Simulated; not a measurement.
A relaxed database cell of Ta₂O₅: Pmmn, origin choice 1 (No. 59), oP14; a = 3.8384 Å, b = 12.9931 Å, c = 3.8686 Å, α = β = γ = 90.00°; Ta 4e (0.000, 0.146, 0.021); O 4e (0.500, 0.185, 0.002); O 4e (0.000, 0.149, 0.507); O 2a (0.000, 0.000, 0.005). Method: PBEsol (plane waves to 420 eV, PAW, scalar-relativistic). Element references, the lowest calculated here: Ta (Im-3m), O (C2/m, ferromagnetic, forced by one molecule a cell; α-O2 is antiferromagnetic); gases are represented by their molecular solids.

Total energies (eV/atom, σ → 0; comparable only within this code, potentials and settings):

```tsv
phase	E (eV/atom)
Ta2O5 (Pmmn)	-3203.509
Ta (Im-3m)	-9806.499
O (C2/m)	-558.291
TaO2 (P4₂/mnm)	-3643.674
```

### Question
What is the formation energy of this Pmmn form of Ta2O5 from the elements?

### Answer
E_f = -3203.509 − [2 × (-9806.499) + 5 × (-558.291)] / 7 = -2.87 eV/atom (-20.1 eV per formula unit).

A lower structure of this composition may exist.

Static energies, no anion corrections, no zero-point energy. Values are rounded to 0.01 eV/atom. Not shown to be the ambient phase of their composition (a lower form may be missing, and a cell relaxed within its start's symmetry can be a saddle point): Ta2O5 (Pmmn). Spin-orbit coupling is missing from these energies, which matters for elements this heavy. The compounds carry no spin polarisation. The d or f electrons are treated with no Hubbard U.
